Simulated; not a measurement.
YN (rock salt, Fm-3m) under volume change, PBEsol in a plane-wave PAW code, scaled uniformly.

```json
[
 {"V (Å³/atom)": "13.027", "E − E(relaxed) (meV/atom)": "73.4", "P (GPa)": "19.77", "gap on the k-mesh (eV)": "0.00"},
 {"V (Å³/atom)": "13.456", "E − E(relaxed) (meV/atom)": "30.9", "P (GPa)": "12.13", "gap on the k-mesh (eV)": "0.00"},
 {"V (Å³/atom)": "13.886", "E − E(relaxed) (meV/atom)": "7.4", "P (GPa)": "5.61", "gap on the k-mesh (eV)": "0.01"},
 {"V (Å³/atom)": "14.315", "E − E(relaxed) (meV/atom)": "0.0", "P (GPa)": "0.03", "gap on the k-mesh (eV)": "0.07"},
 {"V (Å³/atom)": "14.744", "E − E(relaxed) (meV/atom)": "6.5", "P (GPa)": "-4.73", "gap on the k-mesh (eV)": "0.13"},
 {"V (Å³/atom)": "15.174", "E − E(relaxed) (meV/atom)": "24.8", "P (GPa)": "-8.81", "gap on the k-mesh (eV)": "0.18"},
 {"V (Å³/atom)": "15.603", "E − E(relaxed) (meV/atom)": "53.2", "P (GPa)": "-12.29", "gap on the k-mesh (eV)": "0.22"}
]
```

**Question.** What does a third-order Birch–Murnaghan fit give for V₀, B₀ and B′?

**Answer.** V₀ = 14.32 Å³/atom, B₀ = 171 GPa, B′ = 4.2.

Symmetry was held in the PBEsol relaxation. The run is not spin-polarised. Scalar-relativistic: spin–orbit coupling is off unless named, which matters more the heavier the elements.

Potentials: the later of the program's two PAW sets.
